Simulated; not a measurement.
Input file for the program:

Input:
```yaml
crystal:
  lattice:
    - [0.0, 2.4290987642, 2.4290987642]
    - [2.4290987642, 0.0, 2.4290987642]
    - [2.4290987642, 2.4290987642, 0.0]
  atoms:
    - { symbol: Co, position: [0.0, 0.0, 0.0] }
    - { symbol: Mo, position: [0.5, 0.5, 0.5] }
kpoints:
  mp_grid: { grid: [15, 15, 15] }
  band_path:
    path:
      - [[0.0, 0.0, 0.0], [0.5, 0.0, 0.5], [0.625, 0.25, 0.625]]  # Γ-X-U
      - [[0.375, 0.375, 0.75], [0.0, 0.0, 0.0], [0.5, 0.5, 0.5], [0.5, 0.25, 0.75], [0.5, 0.0, 0.5]]  # K-Γ-L-W-X
    npoints: 18
basis: { xc_grid: 2 }
hamiltonian:
  xc: pbe
  pseudopotentials: { paw: { folder: ./paw }, kind: paw }
scf:
  n_extra_bands: 8
  convergence: { dr2_threshold: 0.0000000001 }
  occupations: { method: gaussian, width: 0.1 }
checkpoint: { write: metal.run }
output:
  forces: true
  stress: true
  eigenvalues: true
  cutoff_correction: 700 eV
  dos:
    e_range: [-15.0, 12.0]
    de: 0.05
    nscf_kmesh: { grid: [22, 22, 22] }
    projected: { site_lists: { cell: [Co, Mo] } }
```

Output (shortened):

```
Pseudopotential: Co, paw, valence charge 17
Pseudopotential: Mo, paw, valence charge 14
Functional definition: PBE
Crystal: 2 atoms, lattice volume = 28.666 Å³
Basis set: ecut = 420 eV, 537 PW (Γ), exchange–correlation on 48×48×48 points (8 copies of the dense FFT grid, shifted against one another)
Bands: 24, of which v1, the nominal top of the filled ones, is band 16 counted from 1 (15 counted from 0)
Symmetry: 48 space group operations
Space group: Fm-3m (ITA 225), of the structure as read, at distance tolerance 3.1e-5 Å
k-points: 120 of 3375
SCF iter   1: F=—  HF=-10087.080897 eV  |F-HF|=—  |Δ(HF+E_count)|=         —  Δρ=4.04e-1  dr2=5.00e1  ethr=3.10e-3  ⟨swp⟩=4.8  Hψ=11610  notcnv=0  defer=26
preconditioner: auto → Kerker (q_TF=auto, 2.764 Å⁻¹)
SCF iter   2: F=—  HF=-10081.992390 eV  |F-HF|=—  |Δ(HF+E_count)|=    5.09e0  Δρ=1.11e-1  dr2=5.78e0  ethr=3.10e-3  ⟨swp⟩=3.0  Hψ=6686  notcnv=0  defer=317
SCF iter   3: F=—  HF=-10080.687865 eV  |F-HF|=—  |Δ(HF+E_count)|=    1.30e0  Δρ=3.56e-2  dr2=4.72e-1  ethr=3.10e-3  ⟨swp⟩=2.6  Hψ=5824  notcnv=0  defer=317
SCF iter   4: F=—  HF=-10080.667738 eV  |F-HF|=—  |Δ(HF+E_count)|=   2.01e-2  Δρ=1.74e-2  dr2=4.71e-2  ethr=1.52e-3  ⟨swp⟩=2.1  Hψ=3978  notcnv=0  defer=317
SCF iter   5: F=—  HF=-10080.673535 eV  |F-HF|=—  |Δ(HF+E_count)|=   5.80e-3  Δρ=1.34e-2  dr2=5.83e-2  ethr=1.52e-4  ⟨swp⟩=1.3  Hψ=2678  notcnv=0  defer=317
SCF iter   6: F=—  HF=-10080.669184 eV  |F-HF|=—  |Δ(HF+E_count)|=   4.35e-3  Δρ=1.77e-3  dr2=1.23e-3  ethr=1.52e-4  ⟨swp⟩=1.0  Hψ=2933  notcnv=0  defer=317
SCF iter   7: F=—  HF=-10080.669052 eV  |F-HF|=—  |Δ(HF+E_count)|=   1.32e-4  Δρ=3.32e-4  dr2=4.75e-5  ethr=3.97e-6  ⟨swp⟩=1.2  Hψ=2767  notcnv=0  defer=314
SCF iter   8: F=—  HF=-10080.669046 eV  |F-HF|=—  |Δ(HF+E_count)|=   6.38e-6  Δρ=9.46e-5  dr2=3.62e-6  ethr=1.53e-7  ⟨swp⟩=2.3  Hψ=3276  notcnv=0  defer=314
SCF iter  11: F=-10080.669046 eV  HF=-10080.669046 eV  |F-HF|=1.82e-12  |Δ(HF+E_count)|=  2.56e-10  Δρ=1.92e-7  dr2=4.93e-12  ethr=1.00e-12  ⟨swp⟩=10.3  Hψ=13430  notcnv=0
SCF 1 converged in 11 iterations: F = -10080.669046 eV  dr2 = 4.93e-12
NSCF: frozen V_eff on 110 k-points
NSCF: frozen V_eff on 328 k-points
SCF converged after 11 iterations
Free energy (F): -10080.669046 eV
Harris-Foulkes:  -10080.669046 eV  (|F-HF|=1.82e-12)
Internal energy: -10080.650751 eV  (E = F + TS)
E sigma→0 (E₀):  -10080.659898 eV
Entropy (-TS):   -0.018295 eV (-9.148 meV/atom)
Estimated correction to a cutoff of 700 eV: -0.004222 eV
Fermi energy:    18.476240 eV
--- Per-component energies (eV) ---
  E_band       = -345.554199
  E_kinetic    = 714.464813
  E_local      = -3936.576422  (includes V_loc(G=0)·N_el)
  E_nonlocal   = 585.206748
  E_hartree    = 1672.735760
  E_xc         = -267.814974
  E_vxc        = -337.567250  (∫ρ·V_xc dr)
  E_paw        = -4784.487591  (= ΣΔE_a)
  E_vpaw       = -716.553620  (= ΣTr[D̂ρ^β])
  E_aug_tail   = 0.000002  (compensation charges beyond the density's cutoff)
  E_ewald      = -4064.179086
  E_smearing   = -0.018295  (= −TS)
  E_closure    =  0.000000  (closes the sum)
  Σ components = -10080.669046   (vs F -10080.669046, Δ=0.00e0)
  [band-id]    e_kinetic+e_local+e_nonlocal+2·e_hartree+e_vxc+e_vpaw+e_augmentation_tail = -345.554210   (vs E_band -345.554199, Δ=-1.07e-5)
--- Forces (eV/Å), atoms counted from 1 ---
  atom   1  Co     0.00000000     0.00000000     0.00000000
  atom   2  Mo     0.00000000     0.00000000     0.00000000
  max |Σ_I F_I| component: 0.0 eV/Å
--- Stress (GPa, compression-positive) ---
       -0.006263       0.000000       0.000000
        0.000000      -0.006263       0.000000
        0.000000       0.000000      -0.006263
  P = ⅓ Tr σ = -0.0063 GPa (-0.063 kbar)
--- Band table (eV; the first three rows and the last of 120) ---
  k-point 0: bands = ["-76.7081", "-42.9575", "-40.0182", "-40.0182", "-40.0182", "-16.9333", "-16.9333", "-16.9333", "10.7875", "14.2635", "14.2635", "14.5909", "14.5909", "14.5909", "19.8766", "19.8766", "19.8766", "21.5655", "21.5655", "28.0143", …
  k-point 1: bands = ["-76.7080", "-42.9576", "-40.0183", "-40.0183", "-40.0175", "-16.9425", "-16.9353", "-16.9353", "10.8958", "14.3118", "14.3118", "14.5842", "14.6480", "14.6480", "19.7907", "19.8384", "19.8384", "21.4001", "21.4001", "28.1798", …
  k-point 2: bands = ["-76.7080", "-42.9577", "-40.0184", "-40.0184", "-40.0154", "-16.9686", "-16.9410", "-16.9410", "11.2134", "14.4533", "14.4533", "14.5714", "14.8182", "14.8182", "19.5531", "19.7118", "19.7118", "20.9738", "20.9738", "28.1864", …
  k-point 119: bands = ["-76.7073", "-42.9405", "-40.0252", "-40.0244", "-40.0127", "-17.0626", "-17.0565", "-17.0207", "14.3715", "14.4783", "14.7393", "15.5309", "16.7282", "17.1220", "17.5707", "18.5675", "18.7590", "19.6108", "22.2331", "22.2861", …
```

Cost: very roughly 15 core-seconds on shared cores.

The start of the workflow was typed in or built on a structure type; neither database checked (COD, Materials Project) lists it. Its standing as an ambient phase is unchecked. Symmetry was held in the PBE relaxation; its stability against distortions is not shown here. The run is not spin-polarised. Its formation energy is positive at this level, so the cell may be metastable or incomplete. Spin–orbit coupling is left out wherever it is not named.

Potentials: the earlier of the program's two PAW sets.

The program is a plane-wave DFT code.
